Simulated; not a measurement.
CrN: computed property card

CrN:
```
CELL_PARAMETERS angstrom
      1.48534     0.85756     4.65521
     -1.48534     0.85756     4.65521
      0.00000    -1.71512     4.65521
ATOMIC_POSITIONS crystal
  Cr 0.50000 0.50000 0.50000
  Cr 0.00000 0.00000 0.00000
  N  0.75000 0.75000 0.75000
  N  0.25000 0.25000 0.25000
```
The run is spin-polarised; directions of the spins, atom by atom: ↓ ↑ 0 0.

Space group R-3m (No. 166), nearly rock salt; conventional cell a = b = 2.9707 Å, c = 6.9828 Å, α = β = 90.00°, γ = 120.00°.

Method: HSE06 in a plane-wave PAW code. Geometry: relaxed at this level of theory. Other levels are named where they apply.

Cell and energy:

```
Property              Value
---------------  ----------
Volume per atom     8.89 Å³
Density          6.16 g/cm³
```

Electronic structure:

```
Quantity                                                                                                                        Value
----------------------------------------  -------------------------------------------------------------------------------------------
Band gap                                                                                                           1.62 eV (indirect)
Valence-band maximum                      off the standard path, at k = (0.266, 0.266, -0.487) in fractions of the reciprocal vectors
Conduction-band minimum                                                                                                          at Γ
Smallest direct gap on the standard path                                                                                      1.93 eV
```

Magnetism:

```
Property                   Result
--------------  -----------------
Magnetic order  antiferromagnetic
Net moment       0.00 μB per atom
```

Charges:

```
Quantity                     Value
-------------  -------------------
Bader charges  Cr +1.65, N -1.65 e
```

The first step of the workflow began from a Materials Project structure, measured or hypothetical; the Crystallography Open Database files this formula in space group No. 225, but the cells were not matched. Whether it is the stable phase at ambient conditions was not checked. The cell lies within 0.15 Å of space group Fm-3m (rock salt), so the lower symmetry may be a remainder of the relaxation or due to the spin order. The cell was relaxed with HSE06 under the symmetry of its start, as lowered by the spin order; its stability against distortions is not shown here. The final state is antiferromagnetic, chosen from 5 collinear starts compared with r²SCAN (ties went to the first, and starts can fall back to one state). Its spins alternate from one Cr layer to the next along the threefold axis. This is not the known low-temperature state of CrN, which is orthorhombic with spins that flip every second layer; that order needs a larger cell and was not tried, so the gap and cell belong to the order run here. Other orbital occupations within this spin state were not tried. The hybrid was solved on an 8 × 8 × 8 mesh, the path and, where they were found, the r²SCAN edge points; its band edges are the extreme levels among these. Point labels and valley counts follow the cell and symmetry of the run, lower than the named group.

Potentials: the later of the program's two PAW sets.
